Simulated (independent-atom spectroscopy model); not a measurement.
**X-ray reflectivity of InP / GaAs**

Model calculation of the specular X-ray reflectivity by Parratt recursion with Névot-Croce roughness and Henke factors; no beam divergence or background; θ is the grazing angle of incidence, not 2θ. Photon energy 8047.8 eV; layers from the top.

```tsv
layer	density (g/cm³)	thickness (nm)	roughness of its top (nm)
InP	4.58	2.13	0.71
GaAs	5.32	substrate	0.61
```

| θ (°) | log₁₀ R |
| --- | --- |
| 0.1 | -0.02 |
| 0.15 | -0.03 |
| 0.2 | -0.04 |
| 0.25 | -0.06 |
| 0.3 | -0.14 |
| 0.35 | -0.98 |
| 0.4 | -1.43 |
| 0.45 | -1.78 |
| 0.5 | -2.06 |
| 0.55 | -2.31 |
| 0.6 | -2.54 |
| 0.65 | -2.74 |
| 0.7 | -2.94 |
| 0.75 | -3.12 |
| 0.8 | -3.29 |
| 0.85 | -3.45 |
| 0.9 | -3.60 |
| 0.95 | -3.74 |
| 1 | -3.87 |
| 1.05 | -4.00 |
| 1.1 | -4.12 |
| 1.15 | -4.23 |
| 1.2 | -4.34 |
| 1.25 | -4.45 |
| 1.3 | -4.55 |
| 1.35 | -4.65 |
| 1.4 | -4.76 |
| 1.45 | -4.86 |
| 1.5 | -4.96 |
| 1.55 | -5.06 |
| 1.6 | -5.17 |
| 1.65 | -5.28 |
| 1.7 | -5.39 |
| 1.75 | -5.50 |
| 1.8 | -5.62 |
| 1.85 | -5.73 |
| 1.9 | -5.86 |
| 1.95 | -5.98 |
| 2 | -6.11 |
| 2.05 | -6.25 |

The reflectivity stays below one half from 0.35° on. Away from its ends the grid shows no minima deeper than 0.02 in log₁₀ R, and log₁₀ R is -6.2 at 2.05°.
